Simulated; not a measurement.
PtS, in the lowest of the structures calculated here: P4₂/mmc (No. 131), tP4; a = b = 3.531 Å, c = 6.112 Å, α = β = γ = 90.00°; Pt 2c (0.000, 0.500, 0.000); S 2e (0.000, 0.000, 0.250). Level of theory: PBE (plane waves to 420 eV, PAW, scalar-relativistic). Element references, the lowest calculated here: Pt (Fm-3m), S (Fddd).

Total energies (eV/atom, σ → 0; comparable only within this code, potentials and settings):

| phase | E (eV/atom) |
|---|---|
| PtS (P4₂/mmc) | -6712.975 |
| Pt (Fm-3m) | -12523.016 |
| S (Fddd) | -902.059 |

Question: What is the formation energy of this P4₂/mmc form of PtS from the elements?

Answer: E_f = -6712.975 − [1 × (-12523.016) + 1 × (-902.059)] / 2 = -0.44 eV/atom (-0.9 eV per formula unit).

Static energies, no anion corrections, no zero-point energy. Values are rounded to 0.01 eV/atom. Spin-orbit coupling is missing from these energies, which matters for elements this heavy. The compounds carry no spin polarisation.
